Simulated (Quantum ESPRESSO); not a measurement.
Band energies of GaAlN2

```xyz
4
Lattice="3.1467 0.0000 0.0000 -1.5733 2.7251 0.0000 0.0000 0.0000 5.0982" Properties=species:S:1:pos:R:3 pbc="T T T"
N      1.5733     0.9084     0.5737
N      0.0000     0.0000     3.1973
Al     0.0000     0.0000     5.0958
Ga     1.5733     0.9084     2.5349
```

PBE (pw.x of Quantum ESPRESSO, ONCV potentials, scalar-relativistic); path ΓMKΓALHA,LM,KH; energies in eV from the valence-band maximum.

```csv
k (1/Å),point,band 9,band 10,band 11,band 12,band 13,band 14,band 15,band 16
0.00,Γ,-1.10,-1.10,-0.11,0.00,0.00,2.91,5.56,9.72
0.35,,-2.32,-1.42,-1.39,-0.26,-0.19,4.12,6.54,8.86
0.69,,-4.41,-3.28,-2.03,-0.91,-0.59,5.45,6.42,7.44
1.04,,-4.57,-3.96,-2.42,-1.93,-0.85,5.32,5.93,6.84
1.15,M,-4.64,-3.84,-2.45,-2.07,-0.87,5.26,5.89,6.83
1.37,,-4.58,-3.73,-2.94,-2.11,-1.31,5.56,6.28,7.13
1.82,K,-5.08,-4.04,-2.88,-2.64,-2.61,5.04,8.30,8.33
2.13,,-4.73,-3.80,-3.45,-2.06,-1.80,5.58,7.54,7.99
2.43,,-3.98,-3.78,-2.26,-1.15,-0.90,6.00,7.01,7.83
2.74,,-2.56,-2.08,-1.30,-0.41,-0.29,4.46,6.89,8.55
3.05,,-1.23,-1.14,-0.21,-0.09,-0.02,3.06,5.67,9.65
3.15,Γ,-1.10,-1.10,-0.11,0.00,0.00,2.91,5.56,9.72
3.52,,-1.78,-0.99,-0.99,-0.13,-0.13,4.22,5.70,9.26
3.77,A,-3.09,-0.91,-0.91,-0.21,-0.21,4.94,5.66,9.04
3.87,,-3.09,-1.00,-0.93,-0.33,-0.24,5.04,5.74,9.01
4.19,,-3.42,-1.77,-1.44,-1.20,-0.68,5.75,6.33,7.95
4.50,,-4.72,-2.07,-1.69,-1.57,-1.27,5.28,5.63,8.09
4.81,,-5.63,-1.95,-1.82,-1.60,-1.44,4.61,5.17,7.86
4.92,L,-5.70,-1.93,-1.84,-1.62,-1.42,4.56,5.13,7.83
5.25,,-5.44,-3.04,-2.97,-1.42,-1.19,5.42,6.04,8.09
5.58,H,-4.96,-4.17,-3.94,-1.29,-1.10,6.63,6.98,7.29
5.85,,-5.10,-3.52,-3.38,-1.41,-1.19,6.03,6.55,7.91
6.12,,-4.69,-2.50,-2.36,-1.64,-1.43,5.91,6.25,8.49
6.38,,-3.76,-1.91,-1.65,-1.46,-1.13,5.97,6.45,7.97
6.74,,-3.11,-1.14,-0.97,-0.53,-0.31,5.21,5.88,8.90
6.92,A,-3.09,-0.91,-0.91,-0.21,-0.21,4.94,5.66,9.04
6.92,L,-5.70,-1.93,-1.84,-1.62,-1.42,4.56,5.13,7.83
7.22,,-5.22,-2.99,-2.25,-1.51,-1.13,4.58,5.65,7.76
7.53,M,-4.64,-3.84,-2.45,-2.07,-0.87,5.26,5.89,6.83
7.53,K,-5.08,-4.04,-2.88,-2.64,-2.61,5.04,8.30,8.33
7.74,,-4.96,-4.37,-2.84,-2.38,-2.21,5.41,7.93,8.27
8.15,H,-4.96,-4.17,-3.94,-1.29,-1.10,6.63,6.98,7.29
```

The PBE gap is direct, 2.91 eV at Γ.

Spin-orbit splittings are left out.

Geometry relaxed with PBEsol.

The structure is a Materials Project entry; no match was found in the copy of COD used, and its stability was not checked.
